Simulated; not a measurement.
MgO in space group R-3m (No. 166; Pearson symbol hR16) at seven volumes, r²SCAN (plane waves, PAW), shape and atoms relaxed at each. One row is withheld.

```json
[
 {"V (Å³/atom)": "8.545", "P (GPa)": "18.74", "gap on the k-mesh (eV)": "5.86"},
 {"V (Å³/atom)": "8.827", "P (GPa)": "11.52", "gap on the k-mesh (eV)": "5.55"},
 {"V (Å³/atom)": "9.108", "P (GPa)": "5.33", "gap on the k-mesh (eV)": "5.26"},
 {"V (Å³/atom)": "9.390", "P (GPa)": "0.02", "gap on the k-mesh (eV)": "4.98"},
 {"V (Å³/atom)": "9.672", "P (GPa)": "?", "gap on the k-mesh (eV)": "?"},
 {"V (Å³/atom)": "9.953", "P (GPa)": "-8.47", "gap on the k-mesh (eV)": "4.48"},
 {"V (Å³/atom)": "10.235", "P (GPa)": "-11.84", "gap on the k-mesh (eV)": "4.26"}
]
```

Problem. Fit the shown pressures and predict the withheld one.

Solution. P = (3/2)B₀(x^(7/2) − x^(5/2))[1 + (3/4)(B′ − 4)(x − 1)] with x = (V₀/V)^(2/3). Least squares on the six rows gives V₀ = 9.391 Å³/atom, B₀ = 164 GPa, B′ = 4.06. At V = 9.672, x = 0.9805 and P = -4.55 GPa. The run itself gave -4.54 GPa.

Problem. Do the same for the gap.

Solution. A parabola in y = ln(V/V₀) gives E_g = 4.98 + (-8.8)y + (5)y² eV; at y = 0.0295 that is 4.72 eV. The run gave 4.73 eV.

The workflow started from a Materials Project entry (that database holds measured and hypothetical structures alike); the Crystallography Open Database copy checked does not list it. It is not the phase usual at ambient conditions (space group No. 225). Symmetry was held in the r²SCAN relaxation; whether a distortion lowers the energy is not shown.

Potentials: the earlier of the program's two PAW sets. The files were generated under PBE; for other functionals the program regenerates the frozen cores, and for LDA and PBEsol the local potential too.
